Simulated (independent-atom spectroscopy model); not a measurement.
# Li₃Ni₃SbO₈: ion backscattering

Material: Li₃Ni₃SbO₈, density 4.908 g/cm³ (from a DFT-relaxed cell). Calculated for a thin film: kinematic factor at the mean atomic weight, Rutherford cross section in the laboratory frame with L'Ecuyer screening, area = atoms × cross section. Energy loss, isotope splitting and nuclear resonances are left out, resolution is ideal, and atoms about as light as the ion give no peak.

Input settings:

```yaml
task: "rbs"
elements: ["Li", "Ni", "Sb", "O"]
counts: [3, 3, 1, 8]
density: 4.908   # g/cm^3
ion: "He"
ion_energy: 1.0   # MeV
scattering_angle: 150   # deg
```

Conditions: 1 MeV ⁴He ions, scattering angle 150°.

```tsv
energy (keV)	assignment	relative intensity	kinematic factor	cross section (b/sr)
84	Li	0.52	0.0844	0.0261
385	O	17.9	0.3848	0.340
775	Ni	90.8	0.7750	4.59
885	Sb	100.0	0.8845	15.2
```

Q: How do the shares of the listed intensity compare with the atomic fractions?

A: Sb: 47.8 % of the intensity, 6.7 % of the atoms; Ni: 43.4 % of the intensity, 20.0 % of the atoms; O: 8.6 % of the intensity, 53.3 % of the atoms; Li: 0.2 % of the intensity, 20.0 % of the atoms. The Rutherford cross section grows roughly as Z².
